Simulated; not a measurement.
NbNF2 in space group P4/mmm (No. 123; Nb on 1a, N on 1b, F on 2f) at seven volumes, PBEsol in a plane-wave PAW code, shape and atoms relaxed at each. One row is withheld.

| V (Å³/atom) | P (GPa) |
|---|---|
| 14.595 | 15.23 |
| 15.076 | ? |
| 15.558 | 4.27 |
| 16.039 | 0.00 |
| 16.520 | -3.62 |
| 17.001 | -6.69 |
| 17.482 | -9.26 |

Question: Fit the shown pressures and predict the withheld one.

Answer: Third-order Birch–Murnaghan: P = (3/2)B₀(x^(7/2) − x^(5/2))[1 + (3/4)(B′ − 4)(x − 1)] with x = (V₀/V)^(2/3). Least squares on the six rows gives V₀ = 16.039 Å³/atom, B₀ = 130.6 GPa, B′ = 4.49. At V = 15.076, x = 1.0421 and P = 9.30 GPa. The run itself gave 9.31 GPa.

The start of the workflow was typed in or built on a structure type; neither database checked (COD, Materials Project) lists it. Whether it is the stable phase at ambient conditions was not checked. Symmetry was held in the PBEsol relaxation; its stability against distortions is not shown here. The runs were spin-polarised, and at zero pressure a small moment of 0.07 μB per cell remains, mostly on N; it was not shown to be the lowest magnetic state. The cell computed holds one magnetic atom, so no antiferromagnetic order was within reach.

Potentials: the earlier of the program's two PAW sets. The files were generated under PBE; for other functionals the program regenerates the frozen cores, and for LDA and PBEsol the local potential too.
